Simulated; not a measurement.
All-electron card of Pa

```
CELL_PARAMETERS angstrom
-1.96479 1.96479 1.58405
1.96479 -1.96479 1.58405
1.96479 1.96479 -1.58405
ATOMIC_POSITIONS crystal
Pa 0.00000 0.00000 0.00000
```

Structure from Materials Project entry mp-62 (possibly hypothetical), not relaxed further.

Semilocal functionals without a Hubbard term describe localised f shells poorly; where the shell is localised, the real material differs.

No spin–orbit coupling, which matters for the heavy atoms here.

The calculation used DFT, LDA, all-electron LAPW, scalar-relativistic.

Numerical set-up: a Γ-centred 13×13×13 k mesh, Fermi–Dirac smearing of 0.05 eV, basis error target 1 meV/atom, no spin polarisation.

```yaml
Band_gap: "none: with an odd electron count and no spin polarisation the bands can't all be full, a metal in this set-up (spin order or a larger cell could open a gap)"
Stress_xx_yy_zz_compression_positive: -6.39, -6.39, -5.65 GPa
Volume_per_atom: 165.1 bohr³
```

(1) Density of states at the Fermi level (0.2 eV bin): what does the calculation give?

(2) Give the computed value. Pressure at this cell.

Results:

(1) 2.77 states/eV per cell.

(2) -6.14 GPa.

The run behind this took 32 s on one thread (processor not recorded). The program was a development build.
